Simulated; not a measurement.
TiTe$_{2}$ (rutile), relaxed with r²SCAN (plane waves, PAW): a = b = 6.7234 Å, c = 3.8045 Å, α = β = γ = 90.00°.

| Quantity | Result |
|---|---|
| ΔH_f (eV/atom) | -0.69 |
| B₀ by P(V) fit (GPa) | 54.3 |

Task: The same phase is relaxed and computed with PBE in the same code. What are the cell and these values now?

Result: a = b = 6.761 Å, c = 3.766 Å, α = β = γ = 90.00°.

- ΔH_f (eV/atom): -0.58
- B₀ by P(V) fit (GPa): 50.0

Constructed cells (a structure type filled with these elements, in neither database checked): TiTe2, rutile. All cells were relaxed under the symmetry of their starts (and spin orders); stability against distortions was not tested throughout. Rows with no word on spin ran without spin polarisation. Scalar-relativistic: spin–orbit coupling is off unless named, which matters more the heavier the elements.

Potentials: the later of the program's two PAW sets.

The program is a plane-wave DFT code.

Formation energies count from the lowest solids of the elements computed at the same level, not from gases.
